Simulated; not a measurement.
Q: K$_{3}$Sb in space group Fm-3m (No. 225; K on 4b, K on 8c, Sb on 4a) is relaxed with r²SCAN (plane waves, PAW). What lattice parameters of the conventional cell result?

A: a = 8.453 Å.

Q: Is it a metal or does it have a gap at this level?

A: A gap of 1.34 eV, direct.

The workflow started from a Materials Project entry (that database holds measured and hypothetical structures alike); the Crystallography Open Database files this formula in space group No. 225, but the cells were not matched. Its standing as an ambient phase is unchecked. The cell was relaxed with r²SCAN under the symmetry of its start; whether a distortion lowers the energy is not shown. Spin–orbit coupling is left out wherever it is not named.

Potentials: the later of the program's two PAW sets.
